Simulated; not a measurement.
# fluorite-structured RaF2

The computed numbers are results of r²SCAN, scalar-relativistic (no spin polarisation) in a plane-wave PAW code at 600 eV, Γ-centred 6×6×6 mesh, 0.05 eV Gaussian smearing. The datasets are the program's generated set soft_2.

```xyz
3
Lattice="0.0000 3.1953 3.1953 3.1953 0.0000 3.1953 3.1953 3.1953 0.0000" Properties=species:S:1:pos:R:3 pbc="T T T"
Ra    0.0000    0.0000    0.0000
F     1.5976    1.5976    1.5976
F     4.7929    4.7929    4.7929
```

The start was a prototype's sites filled with these elements; the Crystallography Open Database holds the compound in this structure.

The cell has space group Fm-3m (read at 0.01 Å). In it the stress is 0.00, 0.00, 0.00, 0.00, 0.00, 0.00 GPa and the largest force component 0.000 eV/Å. Each change below starts from this cell, without further relaxation. Stress is in GPa, positive in compression, in the order xx, yy, zz, yz, xz, xy; energies are counted from the cell above.

Q: One atom was moved along a Cartesian axis, and these forces appeared. Which atom, and about how far?
```tsv
atom	Fx (eV/Å)	Fy	Fz
Ra1	0.000	0.035	0.000
F2	0.000	0.019	0.000
F3	0.000	-0.054	0.000
```

A: Atom 3 (F) is moved by 0.02 Å along y; the energy changes by 0.5 meV per cell.

Q: A single strain component, atoms carried along, gave the stress 0.03, 0.03, 0.03, 0.67, 0.00, 0.00. Which component, and about how large?

A: An engineering strain of -2 % in yz; the energy changes by 2.7 meV per cell.

Q: All atoms and the cell are disturbed at random:
```xyz
3
Lattice="-0.0202 3.1471 3.1339 3.2894 -0.0227 3.1365 3.2873 3.1476 -0.0207" Properties=species:S:1:pos:R:3 pbc="T T T"
Ra   -0.0040    0.0188    0.1402
F     1.6699    1.6193    1.5205
F     4.8907    4.6339    4.5890
```
Give the energy change, the stress and the forces.

A: 102.9 meV per cell; stress -0.44, 1.26, 0.89, 0.00, -0.70, -0.17 GPa. The gap on the mesh goes from 6.64 eV to 6.51 eV.
| atom | Fx (eV/Å) | Fy | Fz |
| --- | --- | --- | --- |
| Ra1 | 0.160 | -0.062 | -0.707 |
| F2 | -0.112 | -0.193 | 0.275 |
| F3 | -0.048 | 0.255 | 0.432 |

Kohn–Sham gaps of semilocal functionals lie under measured ones, often by a third or more. No spin–orbit coupling, a notable omission for heavy elements.

Time and hardware: 4 timed runs behind this (r2SCAN single point; inputs of 3 atoms) took 3.5 to 11 s of wall time each, on 4 threads of Intel Xeon Platinum 8375C (Ice Lake). Launch command: `dft run input.yaml --threads 4 --pin off --max-ram 8192MiB --backend cpu --events-out ev --progress --plain --runs-dir out`. The hosts were shared, so the times are rough. The program was a development build.
